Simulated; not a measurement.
Given:

OsC (zinc blende, space group No. 216), a = 4.566 Å, b = 4.566 Å, c = 4.566 Å, α = 90.00°, β = 90.00°, γ = 90.00°; the cell used has 2 atoms.

This is the PBEsol-relaxed structure.

### Question
All from the unnamed program at the PBEsol level (PAW), unless another level is named. Give the highest zone-centre frequency (without LO–TO term).

### Answer
561 cm⁻¹.

### Question
Next, the vibrational entropy at 300 K?

### Answer
24.8 J/(K·mol of atoms).

### Question
Next, the bulk modulus (Birch–Murnaghan fit)?

### Answer
3100 kbar.

### Question
Give the zero-point energy.

### Answer
67.1 meV/atom.

Space group F-43m (zinc blende). The start of the workflow was typed in or built on a structure type; neither database checked (COD, Materials Project) lists it. Its standing as an ambient phase is unchecked. The cell was relaxed with PBEsol under the symmetry of its start. At this level the phase is mechanically unstable. No spin polarisation was allowed. Its formation energy is positive at this level, so the cell may be metastable or incomplete. Scalar-relativistic: spin–orbit coupling is off unless named, which matters more the heavier the elements.

Potentials: the earlier of the program's two PAW sets. The files were generated under PBE; for other functionals the program regenerates the frozen cores, and for LDA and PBEsol the local potential too.
